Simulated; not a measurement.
Mo2NO2:
```xyz
5
Lattice="2.8480 0.0000 0.0000 -1.4240 2.4664 0.0000 0.0000 0.0000 37.0000" Properties=species:S:1:pos:R:3 pbc="T T F"
O      0.0000     0.0000    15.9164
Mo     1.4240     0.8221    17.0959
N      0.0000     0.0000    18.5000
Mo     0.0000     1.6443    19.9041
O      0.0000     0.0000    21.0836
```
The layer is periodic in x and y and isolated along z.

Relaxed with r²SCAN+D4. Special points in fractions of this cell's reciprocal vectors: Γ (0.000, 0.000, 0.000); M (0.500, 0.000, 0.000); K (0.333, 0.333, 0.000).

Task: List the band energies nearest the Fermi level at these points for plane-wave PAW r²SCAN+D4 with spin–orbit coupling.

Result: In eV from the Fermi level; about four levels below and three above (degenerate sets whole), none deeper than 8.9 eV; points with the same levels are listed once.

```
k                    below                above
-  -----------------------  -------------------
Γ  -1.49 -1.49 -0.95 -0.95  1.06 1.06 1.10 1.10
M  -2.95 -2.95 -1.77 -1.77  0.78 0.78 1.06 1.06
K  -2.53 -2.53 -2.41 -2.41  0.05 0.05 0.05 0.05
```

Space group P-3m1 (M2XT2 MXene (hcp sites)-type). The layer was typed in or built on a layer type; whether it exists free-standing was not checked. The cell was relaxed with r²SCAN+D4 under the symmetry of its start; whether a distortion lowers the energy is not shown. The workflow began spin-polarised and lost its moments. No Hubbard U is applied.

Potentials: the later of the program's two PAW sets.
